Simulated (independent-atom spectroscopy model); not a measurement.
## ZrSb₂: photoelectron survey

Material: ZrSb₂, density 7.471 g/cm³ (from a DFT-relaxed cell). Simulated survey. Each area is atoms × Dirac-Hartree-Slater cross section × dipole angular factor (unpolarised light) × TPP-2M mean free path, with flat transmission and tabulated elemental binding energies, so there are no chemical shifts. The TPP-2M gap parameter is set to 0, which shortens the paths if the solid is an insulator. At this photon energy non-dipole terms are ignored and TPP-2M is extrapolated. Listed are full shells bound by more than 14 eV, with kinetic energy above 150 eV and area above 1 % of the strongest (a doublet is listed only if both partners pass the cuts on binding and kinetic energy, and then whole if its stronger partner passes 1 %); Auger lines and the 2s levels of N, O and F are left out, and shallow levels are bands in real solids.

Conditions: photon energy 9251.7 eV, 54.7° between source and analyser.

| binding energy (eV) | assignment | relative intensity |
| --- | --- | --- |
| 95.6 | Sb 4p | 7.5 |
| 153.2 | Sb 4s | 4.3 |
| 329.8 | Zr 3p3/2 | 4.0 |
| 343.5 | Zr 3p1/2 | 2.3 |
| 430.3 | Zr 3s | 4.7 |
| 528.2 | Sb 3d5/2 | 5.9 |
| 537.5 | Sb 3d3/2 | 4.3 |
| 766.4 | Sb 3p3/2 | 24.1 |
| 812.7 | Sb 3p1/2 | 14.0 |
| 940.0 | Sb 3s | 19.0 |
| 2223.0 | Zr 2p3/2 | 21.7 |
| 2307.0 | Zr 2p1/2 | 12.2 |
| 2532.0 | Zr 2s | 21.7 |
| 4132.0 | Sb 2p3/2 | 100.0 |
| 4380.0 | Sb 2p1/2 | 56.4 |
| 4698.0 | Sb 2s | 56.5 |

Question: How do the shares of the listed intensity compare with the atomic fractions?

Answer: Sb: 81.4 % of the intensity, 66.7 % of the atoms; Zr: 18.6 % of the intensity, 33.3 % of the atoms. Subshell cross sections and mean free paths differ from peak to peak.
